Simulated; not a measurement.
# SiMo3 and its competing phases

Level of theory: DFT PBE, scalar-relativistic, plane waves, PAW. Settings: cutoff 420 eV, Γ-centred meshes spaced at most about 0.3 Å⁻¹, and about 0.25 Å⁻¹ or finer for metals (2π included), Gaussian smearing. No spin polarisation.

The zero of energy is the elements' standard structures at the same level; no fitted shifts are applied.

These are static total energies at zero pressure.

The competitors are the elements and 5 reference phases of this chemical system (from databases or known types: Si2Mo, Si2Mo3, Si3Mo5, SiMo, SiMo3), relaxed at the same level; other known phases may be missing.

The candidate was reached from: random cell.

```cif
data_structure
_symmetry_space_group_name_H-M 'P4/mmm'
_symmetry_Int_Tables_number 123
_cell_length_a 3.5866
_cell_length_b 3.5866
_cell_length_c 5.2731
_cell_angle_alpha 90.000
_cell_angle_beta 90.000
_cell_angle_gamma 90.000
_cell_volume 67.83
loop_
_atom_site_label
_atom_site_type_symbol
_atom_site_symmetry_multiplicity
_atom_site_Wyckoff_symbol
_atom_site_fract_x
_atom_site_fract_y
_atom_site_fract_z
_atom_site_occupancy
Si1 Si 1 b 0.00000 0.00000 0.50000 1
Mo1 Mo 1 a 0.00000 0.00000 0.00000 1
Mo2 Mo 1 d 0.50000 0.50000 0.50000 1
Mo3 Mo 1 c 0.50000 0.50000 0.00000 1
```

Problem. Is it stable, and against what?

Solution. Not the lowest form: another structure of the same formula lies lower. Its formation energy is 0.883 eV/atom. The lowest competing phase at this composition is this:

```json
{"phase": "SiMo3", "space group": "Pm-3n (No. 223)", "source": "Materials Project", "share of atoms": "1.0000", "ΔE_f (eV/atom)": "-0.317"}
```

The candidate lies 1.20 eV/atom above this phase. The candidate matches no cell in the subsets of the Crystallography Open Database and the Materials Project at hand. A phase this far over the hull is unlikely to be made.
